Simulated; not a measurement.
The relaxed structure here is a generated cell of Ir: the first start was made by placing the elements on the sites of a structure type, and the end was not matched to a known phase here, so it may be hypothetical. Known forms of Ir include space group No. 225.

One stationary structure of Ir. All values below come from PBEsol (plane waves to 420 eV, PAW, scalar-relativistic).

```cif
data_Ir2
_chemical_formula_sum 'Ir2'
_space_group_name_H-M_alt 'P 1'
_space_group_IT_number 1
_cell_length_a 5.08854
_cell_length_b 4.73248
_cell_length_c 2.69118
_cell_angle_alpha 81.544
_cell_angle_beta 66.914
_cell_angle_gamma 31.542
loop_
_space_group_symop_operation_xyz
  'x, y, z'
loop_
_atom_site_label
_atom_site_type_symbol
_atom_site_fract_x
_atom_site_fract_y
_atom_site_fract_z
_atom_site_occupancy
Ir1 Ir 0.25000 0.25000 0.25000 1
Ir2 Ir 0.00000 0.00000 0.00000 1
```

Question: Determine the symmetry and give the standard cell with its independent sites.

Answer: Space group Fddd, origin choice 1 (No. 70); a = 2.737 Å, b = 4.635 Å, c = 9.061 Å, α = β = γ = 90.00°

```tsv
atom	site	symmetry	x	y	z
Ir	8a	222	0.0000	0.0000	0.0000
```

This is the AFLOW prototype A_oF8_70_a.

Question: Give the shortest distances between elements (the closest pairs, up to four, under 3.6 Å).

Answer: Ir–Ir 2.63 Å.

| Item | Value |
|---|---|
| Volume per atom | 14.37 Å³ |
| Band gap | zero (metallic) |
| Density of states at the Fermi level | about 1.1 states/eV/atom (0.05 eV Fermi–Dirac broadening, 20×20×20 k-mesh) |

No spin polarisation in the result.

The run could not lose the symmetry of its start, so the end can be a saddle point.

All atoms sit on sites fixed by symmetry, so only the cell could relax.
